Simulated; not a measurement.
Given:

NaMgF3:
```xyz
5
Lattice="3.9548 0.0000 0.0000 0.0000 3.9548 0.0000 0.0000 0.0000 3.9548" Properties=species:S:1:pos:R:3 pbc="T T T"
Na     0.0000     0.0000     0.0000
Mg     1.9774     1.9774     1.9774
F      1.9774     1.9774     0.0000
F      0.0000     1.9774     1.9774
F      1.9774     0.0000     1.9774
```

This is the PBE-relaxed structure.

### Question
All from PBE in a plane-wave PAW code, unless another level is named. Estimate the conduction-band minimum.

### Answer
at Γ.

### Question
Next, the weight of the valence-edge state by species (Voronoi cells)?

### Answer
F 99 %.

### Question
What about the valence-band maximum?

### Answer
at R.

Space group Pm-3m (cubic perovskite). The first step of the workflow began from a Materials Project structure, measured or hypothetical; the Crystallography Open Database copy checked does not list it. COD files the formula under space group No. 62, so this cell is another polymorph or a model. Its standing as an ambient phase is unchecked. Symmetry was held in the PBE relaxation; whether a distortion lowers the energy is not shown.

Potentials: the later of the program's two PAW sets.
